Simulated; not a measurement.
A starting guess for Ta$_{2}$BN:

```yaml
crystal:
  lattice:
    - [1.57961, 0.91199, 5.15897]
    - [-1.57961, 0.91199, 5.15897]
    - [0.00000, -1.82398, 5.15897]
  atoms:
    - { symbol: Ta, position: [0.75000, 0.75000, 0.75000] }
    - { symbol: Ta, position: [0.25000, 0.25000, 0.25000] }
    - { symbol: N, position: [0.50000, 0.50000, 0.50000] }
    - { symbol: B, position: [0.00000, 0.00000, 0.00000] }
```

### Question
What pressure and largest force component does PBE in a plane-wave PAW code find here?

### Answer
9.0 GPa and 0.95 eV/Å.

### Question
Cell and atoms are relaxed under the start's symmetry. What changes?

### Answer
The volume grows by 3.3 % and the energy changes by -23 meV/atom; space group R-3m. Structure at the end of this first relaxation, on a coarse k-mesh:
```yaml
crystal:
  lattice:
    - [1.59343, 0.91997, 5.23814]
    - [-1.59343, 0.91997, 5.23814]
    - [0.00000, -1.83994, 5.23814]
  atoms:
    - { symbol: Ta, position: [0.74681, 0.74681, 0.74681] }
    - { symbol: Ta, position: [0.25319, 0.25319, 0.25319] }
    - { symbol: N, position: [0.50000, 0.50000, 0.50000] }
    - { symbol: B, position: [0.00000, 0.00000, 0.00000] }
```

The start of the workflow was typed in or built on a structure type; neither database checked (COD, Materials Project) lists it. Its standing as an ambient phase is unchecked. The PBE relaxation kept the symmetry of its start; its stability against distortions is not shown here. The run is not spin-polarised. Spin–orbit coupling is left out wherever it is not named.

Potentials: the earlier of the program's two PAW sets.
